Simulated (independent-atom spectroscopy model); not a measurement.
Lu₂AlNi₂: ion backscattering

Material: Lu₂AlNi₂, density 9.437 g/cm³ (from a DFT-relaxed cell). Calculated for a thin film: kinematic factor at the mean atomic weight, Rutherford cross section in the laboratory frame with L'Ecuyer screening, area = atoms × cross section. Energy loss, isotope splitting and nuclear resonances are left out, resolution is ideal, and atoms about as light as the ion give no peak.

Conditions: 2 MeV ⁷Li ions, scattering angle 170°.

| energy (keV) | assignment | relative intensity | kinematic factor | cross section (b/sr) |
| --- | --- | --- | --- | --- |
| 695 | Al | 1.5 | 0.3476 | 0.435 |
| 1242 | Ni | 15.4 | 0.6208 | 2.24 |
| 1706 | Lu | 100.0 | 0.8528 | 14.5 |
